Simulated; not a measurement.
Values for one crystal, relaxed and computed with an electronic-structure code at the LDA level (PAW); other levels are named.

* **Volume per atom**: 11.94 Å³
* **Band gap**: 7.44 eV (indirect)
* **Young's modulus**: 134 GPa
* **Highest zone-centre frequency (without LO–TO term)**: 513 cm⁻¹
* **Static dielectric constant ε0 (ions relaxed, cell fixed)**: 6.62
* **Smallest direct gap on the standard path**: 7.76 eV
* **Debye temperature from the elastic constants**: 579 K

Problem. Which of these materials gives this?
A) CsI, CsCl type
B) TePb2S, R-3m (Te on 3b, Pb on 6c, S on 3a)
C) KMgF3, cubic perovskite
D) ZnF2, rutile

Solution. C, KMgF3, cubic perovskite

Space group Pm-3m (cubic perovskite). Symmetry was held in the LDA relaxation; phonons on a q-mesh show no instability.

Potentials: the later of the program's two PAW sets.
